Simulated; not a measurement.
Consider the following.

TiAs:
Space group Pm-3m (No. 221); a = b = c = 3.1955 Å, α = β = γ = 90.00°

```json
[
 {"atom": "Ti", "site": "1a", "symmetry": "m-3m", "x": "0.0000", "y": "0.0000", "z": "0.0000"},
 {"atom": "As", "site": "1b", "symmetry": "m-3m", "x": "0.5000", "y": "0.5000", "z": "0.5000"}
]
```

This is the PBE-relaxed structure.

Task: All from the unnamed program at the PBE level (PAW), unless another level is named. Predict the electronic character.

Result: metallic (no gap).

Task: Predict the density of states at the Fermi level.

Result: 1.3 states/eV per atom (mean over ±0.08 eV).

Task: What about the formation energy from the elements (no fitted shifts)?

Result: -0.57 eV/atom.

Task: Next, the gap with spin–orbit coupling?

Result: none (metallic).

The cell is a constructed one: a structure type filled with these elements; neither database checked (COD, Materials Project) lists it. COD files the formula under space group No. 194, so this cell is another polymorph or a model. Whether it is the stable phase at ambient conditions was not checked. The PBE relaxation kept the symmetry of its start; whether a distortion lowers the energy is not shown. The run is not spin-polarised. The references are the lowest solids computed at this level, not always the standard phases. Spin–orbit coupling is left out wherever it is not named.

Potentials: the earlier of the program's two PAW sets.
